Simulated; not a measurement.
An input:

Input:
```yaml
crystal:
  lattice:
    - [3.962273734, 0.0, 0.0]
    - [0.0, 3.9690430879, 0.0]
    - [0.0, 0.0, 5.5875003809]
  atoms:
    - { symbol: Si, position: [0.75, 0.0, 0.8809483195] }
    - { symbol: Si, position: [0.25, 0.0, 0.1190516805] }
    - { symbol: Ge, position: [0.25, 0.5, 0.368552412] }
    - { symbol: Ge, position: [0.75, 0.5, 0.631447588] }
kpoints:
  mp_grid: { grid: [7, 7, 5] }
basis: { xc_grid: 2 }
hamiltonian:
  xc: pbe
  pseudopotentials: { kind: paw }
scf:
  occupations: { method: gaussian, width: 0.01 }
relax:
  f_tol: 0.01
  max_steps: 60
  cell: { stress_tol: 0.008 }
output: { eigenvalues: true }
```

Task: How many symmetry operations and irreducible k-points will the run report?

Result: 8 operations, 48 of 245 k-points.

Task: With a cutoff of 420 eV, how many plane waves at Γ?

Result: 1715.

It took about 13 core-seconds (a rough figure) on shared server cores.

Space group Pmma. The start of the workflow was typed in or built on a structure type; neither database checked (COD, Materials Project) lists it. Whether it is the stable phase at ambient conditions was not checked. The cell was relaxed with PBE under the symmetry of its start; its stability against distortions is not shown here.

Potentials: the later of the program's two PAW sets.

The program is a plane-wave DFT code.
